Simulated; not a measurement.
A plane-wave DFT run (scalar-relativistic PAW potentials unless the input names others): input and command.

```yaml
crystal:
  lattice:
    - [7.954753566, 0.0, 0.0]
    - [-3.977376783, 6.889018669, 0.0]
    - [0.0, 0.0, 3.3486004453]
  atoms:
    - { symbol: Hf, position: [0.0, 0.7314346157, 0.5] }
    - { symbol: Hf, position: [0.2685653843, 0.2685653843, 0.5] }
    - { symbol: Hf, position: [0.7314346157, 0.0, 0.5] }
    - { symbol: Hf, position: [0.0, 0.3986455998, 0.0] }
    - { symbol: Hf, position: [0.6013544002, 0.6013544002, 0.0] }
    - { symbol: Hf, position: [0.3986455998, 0.0, 0.0] }
    - { symbol: Al, position: [0.3333333333, 0.6666666667, 0.5] }
    - { symbol: Al, position: [0.6666666667, 0.3333333333, 0.5] }
    - { symbol: Pt, position: [0.0, 0.0, 0.0] }
basis:
  ecutwfc: 420
kpoints:
  mp_grid: { grid: [6, 6, 12] }
hamiltonian:
  xc: pbe
scf:
  occupations: { method: gaussian, width: 0.1 }
  conv_thr: 60
  max_iter: 80
output:
  forces: true
  eigenvalues: true
  stress: true
```

```bash
dft run input.yaml --threads 1 --pin off --max-ram 2560MiB --backend cpu --events-out ev --progress --plain --runs-dir out
```

Question: What is wrong with this input?

Answer: The program refuses it, because of a keyword of another program (scf.conv_thr: not typed → 60). Without that key it is accepted.

Abridged log:
```
Error: YAML parse error: error: line 24 column 3: unknown field `conv_thr`, expected one of max_iter, algorithm, n_extra_bands, self_checks, convergence, lower_state_search, omitted_lower_state_checks, lower_solution_reach, mixing, occupations, eigensolver, initial_density, exx
  --> <input>:24:3
   |
22 | scf:
23 |   occupations: { method: gaussian, width: 0.1 }
24 |   conv_thr: 60
   |   ^ unknown field `conv_thr`, expected one of max_iter, algorithm, n_extra_bands, self_checks, convergence, lower_state_search, omitted_lower_state_checks, lower_solution_reach, mixing, occupations, eigensolver, initial_density, exx
25 |   max_iter: 80
26 | output:
   |
```